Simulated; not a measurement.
Phonons of ThIr2 (MgCu2-type structure)

Computed with an electronic-structure code (plane waves, PAW, 420 eV cutoff): PBEsol, scalar-relativistic, no spin polarisation, Gaussian smearing of 0.15 eV; PAW files: the program's generated set soft_2.

```xyz
6
Lattice="0.0000 3.8079 3.8079 3.8079 0.0000 3.8079 3.8079 3.8079 0.0000" Properties=species:S:1:pos:R:3 pbc="T T T"
Th    5.7119    5.7119    5.7119
Th    3.8079    3.8079    3.8079
Ir    0.9520    0.9520    0.9520
Ir    0.9520    2.8560    2.8560
Ir    2.8560    0.9520    2.8560
Ir    2.8560    2.8560    0.9520
```

The start was a prototype's sites filled with these elements; the Crystallography Open Database holds the compound in this structure.

Force constants come from finite displacements in a 2×2×2 supercell (the unit cell's 8×8×8 k-mesh, folded to it); the long-range dipole term is not included. Points in reciprocal vectors of this cell: Γ = (0.000, 0.000, 0.000), X = (0.500, 0.000, 0.500), U = (0.625, 0.250, 0.625), K = (0.375, 0.375, 0.750), L = (0.500, 0.500, 0.500), W = (0.500, 0.250, 0.750).

Frequencies at the named points (cm⁻¹, imaginary ones negative):
| point | ω (cm⁻¹) |
| --- | --- |
| Γ | -21 -21 -21 0 0 0 83 83 83 101 101 101 106 106 168 168 168 216 |
| X | 43 43 59 59 79 79 84 84 87 87 122 122 126 126 166 166 189 189 |
| U | 37 48 55 69 71 75 86 89 91 93 119 119 121 126 161 164 187 194 |
| K | 37 48 55 69 71 75 86 89 91 93 119 119 121 126 161 164 187 194 |
| L | 27 40 40 44 44 64 84 84 101 101 112 118 118 121 164 164 182 201 |
| W | 46 46 68 68 68 68 90 90 91 91 121 121 122 122 162 162 191 191 |

Q: Is the structure dynamically stable along this path, and where does the spectrum end?

A: No: a branch is imaginary, down to 21i cm⁻¹ at Γ. The highest frequency is 216 cm⁻¹, at Γ. Points that don't fit the supercell are interpolated.

The compound is known in this structure, so the unstable mode may be the calculation's: soft modes are sensitive to the volume, the k-mesh, the supercell and spin–orbit coupling, and real crystals can be held by temperature.

The crystal is a metal or nearly so; low and unstable modes depend on mesh and smearing.

Run time: 6 min on 4 threads of AMD EPYC 9R45 96-Core Processor (Zen 5), on a shared host, peak memory 6.4 GiB.

No spin–orbit coupling, a notable omission for heavy elements.
